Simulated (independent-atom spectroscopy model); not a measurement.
# X-ray reflectivity of MoSe₂ / Si

Model calculation of the specular X-ray reflectivity by Parratt recursion with Névot-Croce roughness and Henke factors; no beam divergence or background; θ is the grazing angle of incidence, not 2θ. Photon energy 8047.8 eV; layers from the top.

```
layer  density (g/cm³)  thickness (nm)  roughness of its top (nm)
MoSe₂             6.31            7.29                       0.11
   Si             2.33       substrate                       0.85
```

(θ (°), log₁₀ R): (0.100, -0.01), (0.150, -0.02), (0.200, -0.04), (0.250, -0.18), (0.300, -0.34), (0.350, -0.53), (0.400, -0.76), (0.450, -1.02), (0.500, -1.34), (0.550, -1.70), (0.600, -2.13), (0.650, -2.58), (0.700, -2.84), (0.750, -2.79), (0.800, -2.68), (0.850, -2.64), (0.900, -2.66), (0.950, -2.73), (1.000, -2.84), (1.050, -2.99), (1.100, -3.17), (1.150, -3.37), (1.200, -3.54), (1.250, -3.65), (1.300, -3.68), (1.350, -3.68), (1.400, -3.67), (1.450, -3.68), (1.500, -3.72), (1.550, -3.77), (1.600, -3.85), (1.650, -3.94), (1.700, -4.03), (1.750, -4.11), (1.800, -4.18), (1.850, -4.23), (1.900, -4.27), (1.950, -4.30), (2.000, -4.33), (2.050, -4.36), (2.100, -4.40), (2.150, -4.44), (2.200, -4.49), (2.250, -4.54), (2.300, -4.59), (2.350, -4.63), (2.400, -4.67), (2.450, -4.71), (2.500, -4.75), (2.550, -4.78)

The reflectivity stays below one half from 0.3° on. Away from its ends the grid shows 1 minimum deeper than 0.02 in log₁₀ R, and log₁₀ R is -4.8 at 2.55°.
